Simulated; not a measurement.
CuCl (zinc blende), relaxed and computed with several functionals (plane waves, PAW).

| functional | a (Å) | gap (eV) | B₀ by P(V) fit (GPa) |
|---|---|---|---|
| HSE06 | 5.449 | 2.33 | 46.2 |
| LDA | 5.207 | 0.64 | 74.4 |
| PBE | 5.423 | 0.52 | 48.9 |

All cells were relaxed under the symmetry of their starts (and spin orders); stability against distortions was not tested throughout. Named crystals with no word on spin ran without spin polarisation.

Potentials: the earlier of the program's two PAW sets. The files were generated under PBE; for other functionals the program regenerates the frozen cores, and for LDA and PBEsol the local potential too.

The program is a plane-wave DFT code.
